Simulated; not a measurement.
**Question.** Hg (body-centred tetragonal, I4/mmm) is relaxed with DFT-r²SCAN with PAW potentials. What lattice parameters of the conventional cell result?

**Answer.** a = 3.843 Å, c = 3.636 Å.

The first step of the workflow began from a Materials Project structure, measured or hypothetical; the Crystallography Open Database copy checked does not list it. It is not the usual solid phase (space group No. 166). The cell was relaxed with r²SCAN under the symmetry of its start; its stability against distortions is not shown here. The substance is a gas or liquid at ambient conditions. Axis ratios of metals converge slowly with the k-mesh, so a and c are less sure than the volume. Scalar-relativistic: spin–orbit coupling is off unless named, which matters more the heavier the elements.

Potentials: the later of the program's two PAW sets.
